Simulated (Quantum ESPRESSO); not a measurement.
```
GaLiH4
1.0
    3.21235    -3.46443     0.00000
    3.21235     3.46443     0.00000
    0.00000     0.00000     6.08969
Li Ga H
2 2 8
Cartesian
  3.21235  -0.51045   4.56727
  3.21235   0.51045   1.52242
  3.21235   2.23297   4.56727
  3.21235  -2.23297   1.52242
  3.21235   1.21837   3.33246
  3.21235  -1.21837   2.75723
  3.21235  -1.21837   0.28762
  3.21235   1.21837   5.80207
  5.13610  -0.33910   4.56727
  1.28860   0.33910   1.52242
  5.13610   0.33910   1.52242
  1.28860  -0.33910   4.56727
```
Geometry: a computed entry of the Materials Project; it was not checked against measured cells. It is LiGaH4 in Cmcm; whether this form has been observed was not checked. Stability against distortions was not tested. Forces on the atoms reach 0.13 eV/Å at this level.

A lattice sum over point charges, one formal value an element (Li +1, Ga +3, H -1), with no Sternheimer factor, costs far less than a self-consistent run. Taken along the main axis of each site's self-consistent tensor, it gives:

```tsv
site	V along that axis, point charges (a.u.)
Ga (atoms 3, 4)	0.019
H1 (atoms 5, 6, 7, 8)	0.210
H2 (atoms 9, 10, 11, 12)	0.222
```

Task: How do the values of the PAW reconstruction of the field gradient on a scalar-relativistic PBE ground state (a modified build of Quantum ESPRESSO, JTH datasets) compare?

Result: 
| site | Vzz, PAW (a.u.) | PAW over point charges |
|---|---|---|
| Ga | 0.441 | 23 |
| H1 | 0.115 | 0.5 |
| H2 | 0.124 | 0.6 |
  Cores are frozen. Against all-electron runs on small test molecules, this scheme's |Vzz| missed by −8 % on Ga, −3 to +1 % on H.
